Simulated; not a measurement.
A run. Input:

Input:
```yaml
crystal:
  lattice:
    - [2.2500845401, 1.2990869149, 7.6949264698]
    - [-2.2500845401, 1.2990869149, 7.6949264698]
    - [0.0, -2.5981738299, 7.6949264698]
  atoms:
    - { symbol: Tl, position: [0.5, 0.5, 0.5] }
    - { symbol: Bi, position: [0.0, 0.0, 0.0] }
    - { symbol: Te, position: [0.7429643465, 0.7429643465, 0.7429643465] }
    - { symbol: Te, position: [0.2570356535, 0.2570356535, 0.2570356535] }
kpoints:
  mp_grid: { grid: [7, 7, 7] }
basis: { xc_grid: 2 }
hamiltonian:
  xc: pbesol
  pseudopotentials: { kind: paw }
scf:
  occupations: { method: gaussian, width: 0.01 }
relax:
  f_tol: 0.002
  max_steps: 60
  cell: { stress_tol: 0.008 }
output: { eigenvalues: true }
```

Output (shortened):

```
basis.fft_grid_basis auto: the FFT boxes are laid along the combinations [[1, 0, -1], [0, 1, -1], [0, 0, 1]] of the cell's own vectors, 4.500, 4.500 and 8.122 …
Pseudopotential: Tl, paw, valence charge 13
Pseudopotential: Bi, paw, valence charge 15
Pseudopotential: Te, paw, valence charge 16
Functional definition: PBEsol
Crystal: 4 atoms, lattice volume = 134.956 Å³
Basis set: ecut = 420 eV, 2647 PW (Γ), FFT grids on a1−a3, a2−a3, a3, exchange–correlation on 64×64×120 points (8 copies of the dense FFT grid, shifted against one another)
Bands: 36, of which v1, the nominal top of the filled ones, is band 30 counted from 1 (29 counted from 0)
Symmetry: 12 space group operations
Space group: R-3m (ITA 166), of the structure as read, at distance tolerance 5.1e-5 Å
k-points: 44 of 343
SCF iter   1: F=—  HF=-37341.813467 eV  |F-HF|=—  |Δ(HF+E_count)|=         —  Δρ=2.31e-3  dr2=1.16e-2  ethr=1.77e-3  ⟨swp⟩=8.3  Hψ=7245  notcnv=0
preconditioner: auto → Resta (q_TF=auto, 2.384 Å⁻¹)
SCF iter   2: F=—  HF=-37341.807249 eV  |F-HF|=—  |Δ(HF+E_count)|=   6.22e-3  Δρ=1.12e-3  dr2=2.09e-3  ethr=1.94e-5  ⟨swp⟩=3.0  Hψ=3189  notcnv=0  defer=65
SCF iter   3: F=—  HF=-37341.806903 eV  |F-HF|=—  |Δ(HF+E_count)|=   3.46e-4  Δρ=3.06e-4  dr2=1.34e-4  ethr=3.49e-6  ⟨swp⟩=2.0  Hψ=2599  notcnv=0  defer=65
SCF iter   4: F=—  HF=-37341.806924 eV  |F-HF|=—  |Δ(HF+E_count)|=   2.11e-5  Δρ=1.30e-4  dr2=2.71e-5  ethr=2.23e-7  ⟨swp⟩=2.2  Hψ=2788  notcnv=0  defer=65
SCF iter   5: F=—  HF=-37341.806941 eV  |F-HF|=—  |Δ(HF+E_count)|=   1.69e-5  Δρ=2.41e-5  dr2=1.36e-6  ethr=4.52e-8  ⟨swp⟩=2.0  Hψ=1827  notcnv=0  defer=65
SCF iter   6: F=—  HF=-37341.806942 eV  |F-HF|=—  |Δ(HF+E_count)|=   3.88e-7  Δρ=8.92e-6  dr2=2.19e-7  ethr=2.27e-9  ⟨swp⟩=2.0  Hψ=2485  notcnv=0  defer=65
SCF iter   7: F=-37341.806942 eV  HF=-37341.806942 eV  |F-HF|=7.52e-9  |Δ(HF+E_count)|=   8.55e-8  Δρ=2.57e-6  dr2=8.13e-9  ethr=1.67e-10  ⟨swp⟩=9.9  Hψ=6795  notcnv=0
SCF 1 converged in 7 iterations: F = -37341.806942 eV  dr2 = 8.13e-9
relax step   1: F+E_penalty+E_count = -37341.80694176 eV  Δ(F+E_penalty+E_count) = +0.000e0 eV  max|allowed force component| = 6.386e-3 eV/Å  Δτ_max = 0.0000 Å  P = +0.012 GPa  Ω = 134.956 Å³  (7 SCF iters, dr2 threshold 1.00e-7 eV, accepted)
Crystal: 4 atoms, lattice volume = 135.006 Å³
Basis set: ecut = 420 eV, 2659 PW (Γ), FFT grids on a1−a3, a2−a3, a3, exchange–correlation on 64×64×120 points (8 copies of the dense FFT grid, shifted against one another)
iter 1 solved again at ethr=5.86e-9 eV; its pass at ethr=3.10e-3 eV (dr2=3.51e-6 eV) is discarded
SCF iter   1: F=—  HF=-37341.806933 eV  |F-HF|=—  |Δ(HF+E_count)|=         —  Δρ=4.58e-5  dr2=3.27e-6  ethr=5.86e-9  ⟨swp⟩=3.1  Hψ=8467  notcnv=0
preconditioner: auto → Resta (q_TF=auto, 2.383 Å⁻¹)
SCF iter   2: F=—  HF=-37341.806932 eV  |F-HF|=—  |Δ(HF+E_count)|=   8.87e-7  Δρ=2.09e-5  dr2=6.34e-7  ethr=5.45e-9  ⟨swp⟩=2.0  Hψ=2794  notcnv=0
SCF iter   3: F=—  HF=-37341.806932 eV  |F-HF|=—  |Δ(HF+E_count)|=   1.48e-7  Δρ=5.70e-6  dr2=5.85e-8  ethr=1.06e-9  ⟨swp⟩=3.0  Hψ=2902  notcnv=0
SCF iter   4: F=—  HF=-37341.806932 eV  |F-HF|=—  |Δ(HF+E_count)|=   2.24e-9  Δρ=1.40e-6  dr2=4.56e-9  ethr=9.75e-11  ⟨swp⟩=2.2  Hψ=2205  notcnv=0
SCF iter   5: F=-37341.806932 eV  HF=-37341.806932 eV  |F-HF|=5.09e-11  |Δ(HF+E_count)|=  8.73e-10  Δρ=4.51e-7  dr2=4.65e-10  ethr=4.25e-12  ⟨swp⟩=5.1  Hψ=5764  notcnv=0
SCF 2 converged in 5 iterations: F = -37341.806932 eV  dr2 = 4.65e-10
relax step   2: F+E_penalty+E_count = -37341.80693231 eV  Δ(F+E_penalty+E_count) = +9.449e-6 eV  max|allowed force component| = 5.733e-3 eV/Å  Δτ_max = 0.0019 Å  P = -0.023 GPa  Ω = 135.006 Å³  energy of the carried Pulay correction = -8.849e-6 eV  (5 SCF …
Crystal: 4 atoms, lattice volume = 134.966 Å³
iter 1 solved again at ethr=2.03e-9 eV; its pass at ethr=3.10e-3 eV (dr2=1.22e-6 eV) is discarded
SCF iter   1: F=—  HF=-37341.806948 eV  |F-HF|=—  |Δ(HF+E_count)|=         —  Δρ=2.36e-5  dr2=1.06e-6  ethr=2.03e-9  ⟨swp⟩=3.0  Hψ=8554  notcnv=0
preconditioner: auto → Resta (q_TF=auto, 2.383 Å⁻¹)
SCF iter   2: F=—  HF=-37341.806948 eV  |F-HF|=—  |Δ(HF+E_count)|=   3.02e-7  Δρ=1.10e-5  dr2=1.81e-7  ethr=1.77e-9  ⟨swp⟩=2.0  Hψ=2558  notcnv=0
SCF iter   3: F=—  HF=-37341.806947 eV  |F-HF|=—  |Δ(HF+E_count)|=   4.06e-8  Δρ=3.32e-6  dr2=1.96e-8  ethr=3.02e-10  ⟨swp⟩=3.0  Hψ=2933  notcnv=0
SCF iter   4: F=—  HF=-37341.806947 eV  |F-HF|=—  |Δ(HF+E_count)|=   1.56e-9  Δρ=7.31e-7  dr2=1.25e-9  ethr=3.27e-11  ⟨swp⟩=2.4  Hψ=2244  notcnv=0
SCF iter   5: F=—  HF=-37341.806947 eV  |F-HF|=—  |Δ(HF+E_count)|=  1.53e-10  Δρ=2.41e-7  dr2=1.27e-10  ethr=2.09e-12  ⟨swp⟩=2.0  Hψ=2409  notcnv=0
SCF iter   6: F=—  HF=-37341.806947 eV  |F-HF|=—  |Δ(HF+E_count)|=  5.09e-11  Δρ=6.18e-8  dr2=5.03e-12  ethr=1.00e-12  ⟨swp⟩=1.0  Hψ=1584  notcnv=0
SCF iter   7: F=-37341.806947 eV  HF=-37341.806947 eV  |F-HF|=1.46e-11  |Δ(HF+E_count)|=  7.28e-12  Δρ=1.35e-8  dr2=2.98e-13  ethr=1.00e-12  ⟨swp⟩=6.0  Hψ=7163  notcnv=0
SCF 3 converged in 7 iterations: F = -37341.806947 eV  dr2 = 2.98e-13
relax step   3: F+E_penalty+E_count = -37341.80694749 eV  Δ(F+E_penalty+E_count) = -5.734e-6 eV  max|allowed force component| = 9.884e-4 eV/Å  Δτ_max = 0.0009 Å  P =  0.000 GPa  Ω = 134.966 Å³  energy of the carried Pulay correction = -1.689e-6 eV  (7 SCF iters, accepted)
Crystal: 4 atoms, lattice volume = 134.966 Å³
iter 1 solved again at ethr=2.01e-7 eV; its pass at ethr=3.10e-3 eV (dr2=1.20e-4 eV) is discarded
SCF iter   1: F=—  HF=-37341.806944 eV  |F-HF|=—  |Δ(HF+E_count)|=         —  Δρ=1.16e-6  dr2=8.95e-10  ethr=2.01e-7  ⟨swp⟩=4.0  Hψ=11872  notcnv=0
preconditioner: auto → Resta (q_TF=auto, 2.383 Å⁻¹)
SCF iter   2: F=—  HF=-37341.806949 eV  |F-HF|=—  |Δ(HF+E_count)|=   5.18e-6  Δρ=6.69e-7  dr2=3.83e-10  ethr=1.49e-12  ⟨swp⟩=4.4  Hψ=5548  notcnv=0
SCF iter   3: F=—  HF=-37341.806949 eV  |F-HF|=—  |Δ(HF+E_count)|=  1.82e-10  Δρ=4.18e-7  dr2=1.29e-10  ethr=1.00e-12  ⟨swp⟩=2.0  Hψ=2904  notcnv=0
SCF iter   4: F=—  HF=-37341.806949 eV  |F-HF|=—  |Δ(HF+E_count)|=  7.28e-11  Δρ=2.42e-7  dr2=3.89e-11  ethr=1.00e-12  ⟨swp⟩=1.0  Hψ=1584  notcnv=0
SCF iter   5: F=—  HF=-37341.806949 eV  |F-HF|=—  |Δ(HF+E_count)|=  1.46e-11  Δρ=1.40e-7  dr2=1.25e-11  ethr=1.00e-12  ⟨swp⟩=1.0  Hψ=1584  notcnv=0
SCF iter   6: F=—  HF=-37341.806949 eV  |F-HF|=—  |Δ(HF+E_count)|=  1.46e-11  Δρ=8.49e-8  dr2=4.70e-12  ethr=1.00e-12  ⟨swp⟩=1.0  Hψ=1584  notcnv=0
SCF iter   7: F=—  HF=-37341.806949 eV  |F-HF|=—  |Δ(HF+E_count)|=  2.18e-11  Δρ=5.48e-8  dr2=1.97e-12  ethr=1.00e-12  ⟨swp⟩=1.0  Hψ=1584  notcnv=0
SCF iter   8: F=-37341.806949 eV  HF=-37341.806949 eV  |F-HF|=0.00e0  |Δ(HF+E_count)|=    0.00e0  Δρ=2.06e-8  dr2=2.81e-13  ethr=1.00e-12  ⟨swp⟩=5.0  Hψ=6370  notcnv=0
SCF 4 converged in 8 iterations: F = -37341.806949 eV  dr2 = 2.81e-13
relax step   4: F+E_penalty+E_count = -37341.80694929 eV  Δ(F+E_penalty+E_count) = -1.798e-6 eV  max|allowed force component| = 9.881e-4 eV/Å  Δτ_max = 0.0000 Å  P =  0.000 GPa  Ω = 134.966 Å³  stress off target by 6.06e-4 GPa  SCF on the basis re-selected at …
basis re-selected at this cell: Δ(F+E_penalty+E_count) = -1.798e-6 eV, ΔP =  0.000 GPa vs the last step
the relaxation is at rest under the 12 symmetry operations that the run kept from its start: a minimum is not shown …
SCF converged after 8 iterations
Stability not checked: this state was not tested for a lower state beside it, because too few of the mixer's solves of this state at the end of the SCF gave a …
Free energy (F): -37341.806949 eV
Harris-Foulkes:  -37341.806949 eV  (|F-HF|=0.00e0)
Internal energy: -37341.806949 eV  (E = F + TS)
E sigma→0 (E₀):  -37341.806949 eV
Fermi energy:    8.833835 eV
--- Per-component energies (eV) ---
  E_band       = -649.477548
  E_kinetic    = 996.166919
  E_local      = -5137.640325  (includes V_loc(G=0)·N_el)
  E_nonlocal   = 267.422118
  E_hartree    = 2519.983569
  E_xc         = -626.833808
  E_vxc        = -495.699705  (∫ρ·V_xc dr)
  E_paw        = -29695.071077  (= ΣΔE_a)
  E_vpaw       = -1319.692868  (= ΣTr[D̂ρ^β])
  E_aug_tail   = -0.000791  (compensation charges beyond the density's cutoff)
  E_ewald      = -5666.711202
  E_core_change = 0.877648  (= ΣΔE_core)
  E_smearing   =  0.000000  (= −TS)
  E_closure    =  0.000000  (closes the sum)
  Σ components = -37341.806949   (vs F -37341.806949, Δ=0.00e0)
  [band-id]    e_kinetic+e_local+e_nonlocal+2·e_hartree+e_vxc+e_vpaw+e_augmentation_tail = -649.477515   (vs E_band -649.477548, Δ=3.27e-5)
--- Forces (eV/Å), atoms counted from 1 ---
  atom   1  Tl     0.00000000     0.00000000     0.00000000
  atom   2  Bi     0.00000000     0.00000000     0.00000000
  atom   3  Te     0.00000000     0.00000000     0.00098812
  atom   4  Te     0.00000000     0.00000000    -0.00098812
  max |Σ_I F_I| component: 0.0 eV/Å
--- Stress (GPa, compression-positive) ---
       -0.000606       0.000000       0.000000
        0.000000      -0.000606       0.000000
        0.000000       0.000000      -0.000137
  P = ⅓ Tr σ = -0.0004 GPa (-0.004 kbar)
--- Band table (eV; the first three rows and the last of 44) ---
  k-point 0: bands = ["-27.7102", "-27.7102", "-27.7102", "-27.7102", "-27.7054", "-27.7054", "-27.7046", "-27.7046", "-27.7027", "-27.7024", "-14.3823", "-14.3823", "-14.3717", "-14.3695", "-14.3695", "-4.3121", "-2.2426", "-2.2426", "-2.2316", "-2.2044", …
  k-point 1: bands = ["-27.7102", "-27.7102", "-27.7101", "-27.7101", "-27.7054", "-27.7053", "-27.7047", "-27.7046", "-27.7026", "-27.7023", "-14.3838", "-14.3809", "-14.3709", "-14.3700", "-14.3692", "-4.1475", "-2.4248", "-2.2357", "-2.2049", "-2.1961", …
  k-point 2: bands = ["-27.7103", "-27.7101", "-27.7099", "-27.7098", "-27.7053", "-27.7051", "-27.7049", "-27.7045", "-27.7023", "-27.7022", "-14.3877", "-14.3784", "-14.3722", "-14.3678", "-14.3674", "-3.6810", "-2.5202", "-2.2277", "-2.2140", "-2.1794", …
  k-point 43: bands = ["-27.7102", "-27.7102", "-27.7101", "-27.7101", "-27.7053", "-27.7052", "-27.7048", "-27.7047", "-27.7025", "-27.7024", "-14.3838", "-14.3809", "-14.3709", "-14.3700", "-14.3692", "-4.0829", "-2.4716", "-2.2574", "-2.2356", "-2.1940", …
--- Relaxed structure (3 steps of the walk, 2 accepted, 1 SCFs on fresh bases) ---
  F+E_penalty+E_count = -37341.80694929 eV   max|allowed force component| = 9.881e-4 eV/Å   (the final SCF, on the basis selected at the relaxed cell)
  cell:  # Å, volume = 134.9656 Å³
    - [2.2500797070709293, 1.2990841245588471, 7.695496900496154]
    - [-2.2500797070709293, 1.2990841245588471, 7.695496900496154]
    - [0.0, -2.5981682491676983, 7.695496900487712]
  atoms:
    - { symbol: Tl, position: [0.4999999999999999, 0.4999999999999999, 0.5] }
    - { symbol: Bi, position: [0.0, 0.0, 0.0] }
    - { symbol: Te, position: [0.7430051045528592, 0.7430051045528592, 0.7430051045528593] }
    - { symbol: Te, position: [0.2569948954471407, 0.2569948954471407, 0.25699489544714066] }
```

Cost: about 50 core-seconds (a rough figure) on shared cores.

The first step of the workflow began from a Materials Project structure, measured or hypothetical; the Crystallography Open Database files this formula in space group No. 166, but the cells were not matched. Whether it is the stable phase at ambient conditions was not checked. The cell was relaxed with PBEsol under the symmetry of its start; its stability against distortions is not shown here. Spin–orbit coupling is left out wherever it is not named.

Potentials: the later of the program's two PAW sets.

The program is a plane-wave DFT code.
